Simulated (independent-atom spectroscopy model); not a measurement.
## Electron backscattering and penetration of SrCaDyBiO₆

Material: SrCaDyBiO₆, density 6.567 g/cm³ (from a DFT-relaxed cell). Simulated by single-scattering Monte Carlo in a thick homogeneous target (6000 tracks per energy, so values carry statistical noise): Dirac partial-wave elastic cross sections of free atoms and continuous slowing down by the Joy-Luo formula, without straggling or secondary electrons. Tracks are followed down to 3 % of the beam energy or 100 eV, whichever is larger.

Input settings:

```yaml
task: "sem"
elements: ["Sr", "Ca", "Dy", "Bi", "O"]
counts: [1, 1, 1, 1, 6]
density: 6.567   # g/cm^3
beam_energy: [3, 20, 50]   # keV
tilt: 70   # deg
```

Beam tilt 70° from the normal.

```csv
beam (keV),backscatter coefficient,mean exit energy / beam energy,depth holding 99 % of tracks (nm),median deposition depth (nm),radius holding 90 % of exits (nm)
3,0.59,0.77,66,13,42
20,0.62,0.84,1300,330,700
50,0.65,0.85,5600,1500,3100
```

Run: 1.2 s of CPU time on 1 thread of Intel(R) Xeon(R) Processor @ 2.60GHz (shared host), peak memory 0.87 GiB.
